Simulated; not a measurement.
LiF:
```
LiF
1.0
    0.00000     1.95376     1.95376
    1.95376     0.00000     1.95376
    1.95376     1.95376     0.00000
Li F
1 1
Direct
  0.00000   0.00000   0.00000
  0.50000   0.50000   0.50000
```

Relaxed with LDA. Special points in fractions of this cell's reciprocal vectors: Γ (0.000, 0.000, 0.000); X (0.500, 0.000, 0.500); U (0.625, 0.250, 0.625); K (0.375, 0.375, 0.750); L (0.500, 0.500, 0.500); W (0.500, 0.250, 0.750).

Question: List the band energies nearest the valence-band maximum at these points for LDA in a plane-wave PAW code.

Answer: In eV from the valence-band maximum; about four levels below and three above (degenerate sets whole), none deeper than 8.9 eV; … stands for higher levels left out; points with the same levels are listed once.

| k | below | above |
|---|---|---|
| Γ | 0.00 0.00 0.00 | 9.71 … |
| X | -3.53 -1.18 -1.18 | 15.29 … |
| U | -2.95 -1.81 -0.87 | 14.71 … |
| L | -2.86 -0.26 -0.26 | 10.87 … |
| W | -2.45 -2.45 -0.90 | … |

Space group Fm-3m (rock salt). Symmetry was held in the LDA relaxation.

Potentials: the earlier of the program's two PAW sets. The files were generated under PBE; for other functionals the program regenerates the frozen cores, and for LDA and PBEsol the local potential too.
